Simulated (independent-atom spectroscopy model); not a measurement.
# X-ray reflectivity of TaN / Sn / GaAs

Calculated: specular X-ray reflectivity by Parratt recursion with Névot-Croce roughness and Henke factors; no beam divergence or background; θ is the grazing angle of incidence, not 2θ. Photon energy 10000 eV; layers from the top.

```tsv
layer	density (g/cm³)	thickness (nm)	roughness of its top (nm)
TaN	14.05	3.69	0.39
Sn	7	6.95	0.5
GaAs	5.32	substrate	0.14
```

(θ (°), log₁₀ R): (0.100, -0.04), (0.150, -0.06), (0.200, -0.09), (0.250, -0.18), (0.300, -0.36), (0.350, -0.62), (0.400, -0.94), (0.450, -1.16), (0.500, -1.28), (0.550, -1.38), (0.600, -1.55), (0.650, -1.78), (0.700, -2.06), (0.750, -2.34), (0.800, -2.53), (0.850, -2.65), (0.900, -2.80), (0.950, -3.06), (1.000, -3.45), (1.050, -3.82), (1.100, -3.68), (1.150, -3.48), (1.200, -3.42), (1.250, -3.49), (1.300, -3.65), (1.350, -3.79), (1.400, -3.81), (1.450, -3.75), (1.500, -3.72), (1.550, -3.79), (1.600, -3.96), (1.650, -4.23), (1.700, -4.56), (1.750, -4.68), (1.800, -4.60), (1.850, -4.57), (1.900, -4.69), (1.950, -4.99), (2.000, -5.49), (2.050, -5.58)

The reflectivity stays below one half from 0.3° on. Away from its ends the grid shows 3 minima deeper than 0.02 in log₁₀ R, and log₁₀ R is -5.6 at 2.05°.
